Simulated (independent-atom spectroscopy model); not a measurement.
Simulated: angle-resolved photoelectron peak ratio of a uniform film on a substrate, with effective attenuation lengths from TPP-2M inelastic mean free paths (nominal band gaps) corrected for elastic scattering by the single-scattering albedo, Dirac-Hartree-Slater cross sections, magic-angle geometry in the dipole approximation. Angles are from the surface normal. Film NbN (7.75 g/cm³) on Si (2.33 g/cm³), photon energy 1486.7 eV, peaks Nb 3p3/2 (film) and Si 2s (substrate).

Attenuation lengths: 1.51 nm for the film peak in the film, 1.75 nm for the substrate peak in the film and 2.75 nm in the substrate.

Task: The model is R = R∞·[1 − exp(−d/(L_f cos θ))]/exp(−d/(L_s cos θ)), with L_f and L_s the lengths of the film and substrate peaks in the film, and R∞ = 2.799 the ratio of the two bulk signals. How thick is the film?

| emission angle (°) | film/substrate ratio |
| --- | --- |
| 0 | 4.56 |
| 10 | 4.67 |
| 20 | 5.01 |
| 30 | 5.68 |
| 40 | 6.92 |
| 45 | 7.93 |
| 50 | 9.38 |
| 55 | 11.6 |

Result: d = 1.6 nm. At normal emission 1 − exp(−d/L_f) = 0.653 and exp(−d/L_s) = 0.401, which gives R ≈ 4.56.
